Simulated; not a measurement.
C (diamond, Fd-3m) at seven volumes, DFT-r²SCAN with PAW potentials, scaled uniformly. One row is withheld.

| V (Å³/atom) | P (GPa) | gap on the k-mesh (eV) |
|---|---|---|
| 5.133 | 50.43 | 4.60 |
| 5.303 | ? | ? |
| 5.472 | 14.51 | 4.45 |
| 5.641 | 0.00 | 4.38 |
| 5.810 | -12.62 | 4.31 |
| 5.980 | -23.59 | 4.24 |
| 6.149 | -33.12 | 4.18 |

Q: Fit the shown pressures and predict the withheld one.

A: P = (3/2)B₀(x^(7/2) − x^(5/2))[1 + (3/4)(B′ − 4)(x − 1)] with x = (V₀/V)^(2/3). Least squares on the six rows gives V₀ = 5.641 Å³/atom, B₀ = 450 GPa, B′ = 3.65. At V = 5.303, x = 1.0421 and P = 31.12 GPa. The run itself gave 31.21 GPa.

Q: Do the same for the gap.

A: A parabola in y = ln(V/V₀) gives E_g = 4.38 + (-2.3)y + (0)y² eV; at y = -0.0618 that is 4.52 eV. The run gave 4.52 eV.

The r²SCAN relaxation kept the symmetry of its start.

Potentials: the later of the program's two PAW sets.
